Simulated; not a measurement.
CmC (NiAs-type structure)

Method: PBE+U (U_eff = 2 eV on Cm 5f), scalar-relativistic; collinear spin; PAW, 420 eV, 10×10×6 k-mesh, Gaussian smearing of 0.05 eV. The datasets are the program's generated set soft_2.

```
Cm C
1.0
     3.55925    0.00000    0.00000
    -1.77963    3.08240    0.00000
     0.00000    0.00000    6.22970
Cm C
2 2
Direct
  0.00000 0.00000 0.00000
  0.00000 0.00000 0.50000
  0.33333 0.66667 0.25000
  0.66667 0.33333 0.75000
```

The cell came from substitution into a structure type; whether the compound takes it is for experiment to say.

Magnetic state: ferromagnetic, site spin moments Cm 6.38; C -0.62 μB.

The run above is the reference. The same cell was run again with other input settings; several of them aren't fit for production, so the rows show the settings' effect and aren't properties of the material.

| keys changed | outcome | ΔE (meV/atom) | P (GPa) | gap on the mesh (eV) | cell moment (μB) | largest force component (eV/Å) | SCF iterations | rough core-seconds | new warnings |
| --- | --- | --- | --- | --- | --- | --- | --- | --- | --- |
| none (reference) | converged | 0.0 | 0.1 | metal | 12.30 | 0.000 | – | – | – |
| hamiltonian.dispersion: "d3bj" | converged | – | -6.6 | metal | 12.30 | 0.000 | 11 | 27 | given moment on shells |
| scf.algorithm: "density_mixing"; scf.mixing.algorithm: "msr1"; scf.mixing.beta: 0.3; scf.mixing.ndim: 8 | converged | 0.0 | 0.1 | metal | 12.30 | 0.000 | 11 | 21 | given moment on shells |
| scf.lower_state_search: "light" | converged | 0.0 | 0.1 | metal | 12.30 | 0.000 | 11 | 23 | given moment on shells |

These changes also left energy (to 0.1 meV/atom), pressure, gap, moment and forces as in the reference: scf.convergence.dr2_threshold: 1e-08; scf.initial_density.chi_scale: 0.1.

ΔE is the energy with the smearing extrapolated to zero. It is left out where the change alters the Hamiltonian or the spin treatment. The varied runs start from atomic densities (corrected by the program's trained start where that serves), with the default search for lower states unless a row changes it, while the reference went on from a saved state, so a magnet may end in another state whatever the setting.

(1) What happens with these changes: scf.n_extra_bands: 16; scf.occupations.method: "gaussian" → "fermi_dirac"; scf.occupations.width: 0.05 → 0.1; scf.eigensolver.kind: "davidson"; basis.precision: "f64"?

(2) What happens with these changes: basis.ecutwfc: 420 → "550 eV"; hamiltonian.hubbard: {"sites": [{"species": "Cm", "l": "f", "u_eff": 2.0}]} → {"sites": [{"species": "Cm", "l": "f", "u_eff": 4.0}], "double_counting": "fll"}?

Answers:

(1) outcome converged, ΔE (meV/atom) 0.7, P (GPa) 0.3, gap on the mesh (eV) metal, cell moment (μB) 12.37, largest force component (eV/Å) 0.000, SCF iterations 12, rough core-seconds 30, new warnings given moment on shells.

(2) outcome converged, P (GPa) 3.1, gap on the mesh (eV) metal, cell moment (μB) 12.48, largest force component (eV/Å) 0.000, SCF iterations 12, rough core-seconds 40, new warnings given moment on shells.

The pair part of a dispersion correction pulls inward (a three-body part mostly pushes out), and in metals and ionic crystals with large ions it often overbinds.

2 further runs (cut off, refused for memory, with changed atoms or starts, or in doubt) are left out.

Of the reference: With a Hubbard U or exact exchange the result depends on the state in which the open shell ends, and a lower one can't be excluded. For elements this heavy, spin–orbit coupling would shift levels and gaps; it isn't included here. Site moments are of spin, integrated over atomic spheres.

Hardware used for the timed runs behind this: 2 threads of Arm Neoverse V1. The hosts were shared with other jobs. The program was a development build.
